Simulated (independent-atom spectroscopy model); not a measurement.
## X-ray reflectivity of TiSi₂ / SiC

Simulated: specular X-ray reflectivity by Parratt recursion with Névot-Croce roughness and Henke factors; no beam divergence or background; θ is the grazing angle of incidence, not 2θ. Photon energy 10000 eV; layers from the top.

| layer | density (g/cm³) | thickness (nm) | roughness of its top (nm) |
| --- | --- | --- | --- |
| TiSi₂ | 3.77 | 24.6 | 0.89 |
| SiC | 3.21 | substrate | 0.68 |

(θ (°), log₁₀ R): (0.080, -0.01), (0.110, -0.02), (0.140, -0.02), (0.170, -0.03), (0.200, -0.06), (0.230, -0.34), (0.260, -1.12), (0.290, -1.35), (0.320, -1.52), (0.350, -1.93), (0.380, -2.17), (0.410, -2.18), (0.440, -2.33), (0.470, -2.65), (0.500, -2.86), (0.530, -2.85), (0.560, -2.92), (0.590, -3.16), (0.620, -3.44), (0.650, -3.46), (0.680, -3.44), (0.710, -3.59), (0.740, -3.89), (0.770, -4.06), (0.800, -3.99), (0.830, -4.02), (0.860, -4.24), (0.890, -4.56), (0.920, -4.60), (0.950, -4.52), (0.980, -4.61), (1.010, -4.90), (1.040, -5.19), (1.070, -5.12), (1.100, -5.06), (1.130, -5.22), (1.160, -5.59), (1.190, -5.80), (1.220, -5.64), (1.250, -5.62), (1.280, -5.86), (1.310, -6.31), (1.340, -6.39), (1.370, -6.18), (1.400, -6.22), (1.430, -6.55), (1.460, -7.09), (1.490, -6.94), (1.520, -6.73), (1.550, -6.84)

The reflectivity stays below one half from 0.23° on. Away from its ends the grid shows 6 minima deeper than 0.02 in log₁₀ R, and log₁₀ R is -6.8 at 1.55°.
